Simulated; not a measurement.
Input:

Input:
```yaml
crystal:
  lattice:
    - [0.0, 2.3838859607, 2.3838859607]
    - [2.3838859607, 0.0, 2.3838859607]
    - [2.3838859607, 2.3838859607, 0.0]
  atoms:
    - { symbol: Cd, position: [0.0, 0.0, 0.0] }
    - { symbol: O, position: [0.5, 0.5, 0.5] }
kpoints:
  mp_grid: { grid: [15, 15, 15] }
basis: { xc_grid: 2 }
hamiltonian:
  xc: pbe
  pseudopotentials: { kind: paw }
scf:
  occupations: { method: gaussian, width: 0.05 }
relax:
  f_tol: 0.01
  max_steps: 60
  cell: { stress_tol: 0.015 }
output: { eigenvalues: true }
```

Output (shortened):

```
Pseudopotential: Cd, paw, valence charge 20
Pseudopotential: O, paw, valence charge 6
Functional definition: PBE
Crystal: 2 atoms, lattice volume = 27.095 Å³
Basis set: ecut = 420 eV, 531 PW (Γ), exchange–correlation on 48×48×48 points (8 copies of the dense FFT grid, shifted against one another)
Bands: 17, of which v1, the nominal top of the filled ones, is band 13 counted from 1 (12 counted from 0)
Symmetry: 48 space group operations
Space group: Fm-3m (ITA 225), of the structure as read, at distance tolerance 3.0e-5 Å
k-points: 120 of 3375
SCF iter   1: F=—  HF=-8821.439869 eV  |F-HF|=—  |Δ(HF+E_count)|=         —  Δρ=1.03e-3  dr2=1.63e-4  ethr=1.77e-3  ⟨swp⟩=5.2  Hψ=9158  notcnv=0
preconditioner: auto → none
SCF iter   2: F=—  HF=-8821.440267 eV  |F-HF|=—  |Δ(HF+E_count)|=   3.98e-4  Δρ=3.45e-4  dr2=6.66e-6  ethr=6.27e-7  ⟨swp⟩=2.1  Hψ=4554  notcnv=0
SCF iter   3: F=—  HF=-8821.440295 eV  |F-HF|=—  |Δ(HF+E_count)|=   2.78e-5  Δρ=1.70e-4  dr2=1.59e-6  ethr=2.56e-8  ⟨swp⟩=2.0  Hψ=3008  notcnv=0
SCF iter   4: F=—  HF=-8821.440305 eV  |F-HF|=—  |Δ(HF+E_count)|=   1.00e-5  Δρ=7.33e-5  dr2=3.06e-7  ethr=6.11e-9  ⟨swp⟩=2.0  Hψ=3080  notcnv=0
iter 5 did not close the SCF: its close was put off for the readings that it lacked (scf_convergence_deferred on its scf_iter line)
SCF iter   5: F=-8821.440307 eV  HF=-8821.440307 eV  |F-HF|=9.46e-8  |Δ(HF+E_count)|=   2.06e-6  Δρ=1.61e-5  dr2=1.54e-8  ethr=1.18e-9  ⟨swp⟩=2.0  Hψ=3121  notcnv=0
SCF iter   6: F=-8821.440307 eV  HF=-8821.440307 eV  |F-HF|=1.04e-9  |Δ(HF+E_count)|=   9.67e-8  Δρ=1.74e-6  dr2=2.14e-10  ethr=5.94e-11  ⟨swp⟩=2.0  Hψ=6026  notcnv=0
the last iteration of the SCF fills more bands at one k-point than at another …
SCF 1 converged in 6 iterations: F = -8821.440307 eV  dr2 = 2.14e-10
relax step   1: F+E_penalty+E_count = -8821.44030749 eV  Δ(F+E_penalty+E_count) = +0.000e0 eV  max|allowed force component| = 0.0 eV/Å  Δτ_max = 0.0000 Å  P = -0.012 GPa  Ω = 27.095 Å³  (6 SCF iters, dr2 threshold 1.00e-7 eV, accepted)
Crystal: 2 atoms, lattice volume = 27.095 Å³
iter 1 solved again at ethr=8.73e-9 eV; its pass at ethr=3.10e-3 eV (dr2=2.27e-6 eV) is discarded
SCF iter   1: F=—  HF=-8821.440308 eV  |F-HF|=—  |Δ(HF+E_count)|=         —  Δρ=1.82e-6  dr2=2.67e-10  ethr=8.73e-9  ⟨swp⟩=3.2  Hψ=14767  notcnv=0
preconditioner: auto → none
SCF iter   2: F=—  HF=-8821.440307 eV  |F-HF|=—  |Δ(HF+E_count)|=   6.88e-7  Δρ=1.05e-6  dr2=8.25e-11  ethr=1.03e-12  ⟨swp⟩=2.3  Hψ=3770  notcnv=0
SCF iter   3: F=—  HF=-8821.440307 eV  |F-HF|=—  |Δ(HF+E_count)|=  2.58e-10  Δρ=4.24e-7  dr2=1.34e-11  ethr=1.00e-12  ⟨swp⟩=2.0  Hψ=3001  notcnv=0
iter 4 did not close the SCF: its close was put off for the readings that it lacked (scf_convergence_deferred on its scf_iter line)
SCF iter   4: F=-8821.440307 eV  HF=-8821.440307 eV  |F-HF|=1.82e-12  |Δ(HF+E_count)|=  5.64e-11  Δρ=5.88e-8  dr2=3.27e-13  ethr=1.00e-12  ⟨swp⟩=1.0  Hψ=2040  notcnv=0
iter 5 did not close the SCF: its close was put off for the readings that it lacked (scf_convergence_deferred on its scf_iter line)
SCF iter   5: F=-8821.440307 eV  HF=-8821.440307 eV  |F-HF|=1.82e-12  |Δ(HF+E_count)|=    0.00e0  Δρ=2.60e-8  dr2=5.99e-14  ethr=1.00e-12  ⟨swp⟩=1.0  Hψ=2040  notcnv=0
iter 6 did not close the SCF: its close was put off for the readings that it lacked (scf_convergence_deferred on its scf_iter line)
SCF iter   6: F=-8821.440307 eV  HF=-8821.440307 eV  |F-HF|=1.82e-12  |Δ(HF+E_count)|=  1.82e-12  Δρ=8.91e-9  dr2=6.34e-15  ethr=1.00e-12  ⟨swp⟩=1.0  Hψ=2040  notcnv=0
iter 7 did not close the SCF: its close was put off for the readings that it lacked (scf_convergence_deferred on its scf_iter line)
SCF iter   7: F=-8821.440307 eV  HF=-8821.440307 eV  |F-HF|=0.00e0  |Δ(HF+E_count)|=    0.00e0  Δρ=2.14e-9  dr2=4.04e-16  ethr=1.00e-12  ⟨swp⟩=1.0  Hψ=2040  notcnv=0
SCF iter   8: F=-8821.440307 eV  HF=-8821.440307 eV  |F-HF|=1.82e-12  |Δ(HF+E_count)|=    0.00e0  Δρ=7.01e-10  dr2=3.95e-17  ethr=1.00e-12  ⟨swp⟩=1.0  Hψ=4561  notcnv=0
the last iteration of the SCF fills more bands at one k-point than at another …
SCF 2 converged in 8 iterations: F = -8821.440307 eV  dr2 = 3.95e-17
relax step   2: F+E_penalty+E_count = -8821.44030749 eV  Δ(F+E_penalty+E_count) = -5.093e-11 eV  max|allowed force component| = 0.0 eV/Å  Δτ_max = 0.0000 Å  P = -0.012 GPa  Ω = 27.095 Å³  stress off target by 1.20e-2 GPa  SCF on the basis re-selected at this …
basis re-selected at this cell: Δ(F+E_penalty+E_count) = -5.093e-11 eV, ΔP = +0.000 GPa vs the last step
the relaxation is at rest under the 48 symmetry operations that the run kept from its start: a minimum is not shown …
SCF converged after 8 iterations
Stability not checked: this state was not tested for a lower state beside it, because too few of the mixer's solves of this state at the end of the SCF gave a …
Free energy (F): -8821.440307 eV
Harris-Foulkes:  -8821.440307 eV  (|F-HF|=1.82e-12)
Internal energy: -8821.440232 eV  (E = F + TS)
E sigma→0 (E₀):  -8821.440270 eV
Entropy (-TS):   -0.000075 eV (-0.038 meV/atom)
Fermi energy:    11.893846 eV
--- Per-component energies (eV) ---
  E_band       = -371.871801
  E_kinetic    = 678.664563
  E_local      = -3114.066439  (includes V_loc(G=0)·N_el)
  E_nonlocal   = 83.726960
  E_hartree    = 1436.701807
  E_xc         = -249.866280
  E_vxc        = -314.946736  (∫ρ·V_xc dr)
  E_paw        = -4242.963258  (= ΣΔE_a)
  E_vpaw       = -578.656136  (= ΣTr[D̂ρ^β])
  E_aug_tail   = 0.002373  (compensation charges beyond the density's cutoff)
  E_ewald      = -3413.639958
  E_smearing   = -0.000075  (= −TS)
  E_closure    =  0.000000  (closes the sum)
  Σ components = -8821.440307   (vs F -8821.440307, Δ=0.00e0)
  [band-id]    e_kinetic+e_local+e_nonlocal+2·e_hartree+e_vxc+e_vpaw+e_augmentation_tail = -371.871801   (vs E_band -371.871801, Δ=2.47e-7)
--- Forces (eV/Å), atoms counted from 1 ---
  atom   1  Cd     0.00000000     0.00000000     0.00000000
  atom   2  O      0.00000000     0.00000000     0.00000000
  max |Σ_I F_I| component: 0.0 eV/Å
--- Stress (GPa, compression-positive) ---
       -0.012006       0.000000       0.000000
        0.000000      -0.012006       0.000000
        0.000000       0.000000      -0.012006
  P = ⅓ Tr σ = -0.0120 GPa (-0.120 kbar)
--- Band table (eV; the first three rows and the last of 120) ---
  k-point 0: bands = ["-88.5452", "-49.6336", "-49.6336", "-49.6336", "-5.2048", "5.2128", "5.2128", "5.2128", "5.4900", "5.4900", "10.6452", "10.6452", "10.6452", "11.3510", "26.3291", "28.5788", "28.5788"]
  k-point 1: bands = ["-88.5452", "-49.6342", "-49.6337", "-49.6337", "-5.1768", "5.1984", "5.2225", "5.2225", "5.4610", "5.4610", "10.1001", "10.7005", "10.7005", "11.9594", "25.8018", "27.9225", "28.0850"]
  k-point 2: bands = ["-88.5451", "-49.6358", "-49.6340", "-49.6340", "-5.0965", "5.1495", "5.2229", "5.2229", "5.4102", "5.4102", "9.4116", "10.8542", "10.8542", "12.8419", "24.4525", "27.1490", "27.1490"]
  k-point 119: bands = ["-88.5442", "-49.6429", "-49.6423", "-49.6389", "-4.5301", "5.0255", "5.1183", "5.1686", "5.8227", "5.9800", "8.9837", "9.0931", "10.1695", "17.5999", "20.4952", "20.5190", "22.5317"]
--- Relaxed structure (1 steps of the walk, 1 accepted, 1 SCFs on fresh bases) ---
  F+E_penalty+E_count = -8821.44030749 eV   max|allowed force component| = 0.0 eV/Å   (the final SCF, on the basis selected at the relaxed cell)
  cell:  # Å, volume = 27.0948 Å³
    - [0.0, 2.3838859607, 2.3838859607]
    - [2.3838859607, 0.0, 2.3838859607]
    - [2.3838859607, 2.3838859607, 0.0]
  atoms:
    - { symbol: Cd, position: [0.0, 0.0, 0.0] }
    - { symbol: O, position: [0.5, 0.5, 0.5] }
```

Cost: around 9 core-seconds (rough) on shared cores.

The cell was relaxed with PBE under the symmetry of its start. Spin–orbit coupling is left out wherever it is not named.

Potentials: the later of the program's two PAW sets.

The program is a plane-wave DFT code.
